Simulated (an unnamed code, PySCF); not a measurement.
A molecule has these computed properties:

- vertical electron affinity (to the doublet; negative means unbound) (CCSD(T)/CBS(def2-TZVPPD,def2-QZVPPD), the unnamed code; geometry B3LYP-D3(BJ)/def2-TZVP (unnamed code). Frozen core, no spin-orbit coupling) = 8.67 eV
- mean static polarisability (CAM-B3LYP/def2-TZVPD, PySCF; gas phase, geometry B3LYP-D3(BJ)/def2-TZVP) = 57.5 bohr³
- highest occupied level (PBE/def2-TZVPD, PySCF; gas phase, geometry B3LYP-D3(BJ)/def2-TZVP) = -12.29 eV
- highest occupied level (r2SCAN/def2-TZVPD, PySCF; gas phase, geometry r2SCAN-D4/def2-TZVP) = -12.53 eV
- vertical ionisation energy (to the doublet) (CCSD(T)/CBS(def2-TZVPPD,def2-QZVPPD), the unnamed code; geometry B3LYP-D3(BJ)/def2-TZVP (unnamed code). Frozen core, no spin-orbit coupling) = 15.64 eV
- orbital gap (PBE/def2-TZVPD, PySCF; gas phase, geometry B3LYP-D3(BJ)/def2-TZVP) = 0.74 eV
- mean static polarisability (M06-2X/def2-TZVPD, PySCF; gas phase, geometry r2SCAN-D4/def2-TZVP) = 56.2 bohr³
- highest occupied level (CAM-B3LYP/def2-TZVPD, PySCF; gas phase, geometry B3LYP-D3(BJ)/def2-TZVP) = -14.60 eV
- highest occupied level (M06-2X/def2-TZVPD, PySCF; gas phase, geometry B3LYP-D3(BJ)/def2-TZVP) = -14.44 eV

**Question.** Identify it.
A. GaI2+ (SMILES [I][Ga+][I])
B. HgI+ (SMILES [I][Hg+])
C. H3ISi (SMILES [SiH3]I)
D. H3ITi (SMILES [TiH3][I])

**Answer.** B, HgI+ (SMILES [I][Hg+]). The others differ: H3ISi (SMILES [SiH3]I) has orbital gap 4.81 eV (PBE/def2-TZVPD, PySCF) and highest occupied level -6.60 eV (PBE/def2-TZVPD, PySCF); H3ITi (SMILES [TiH3][I]) has orbital gap 3.05 eV (PBE/def2-TZVPD, PySCF; gas phase, geometry PBE0-D3(BJ)/def2-TZVP) and highest occupied level -7.40 eV (PBE/def2-TZVPD, PySCF; gas phase, geometry PBE0-D3(BJ)/def2-TZVP); GaI2+ (SMILES [I][Ga+][I]) has orbital gap 3.18 eV (PBE/def2-TZVPD, PySCF; gas phase, geometry r2SCAN-D4/def2-SVP) and mean static polarisability 90.0 bohr³ (CAM-B3LYP/def2-TZVPD, PySCF; gas phase, geometry r2SCAN-D4/def2-SVP).
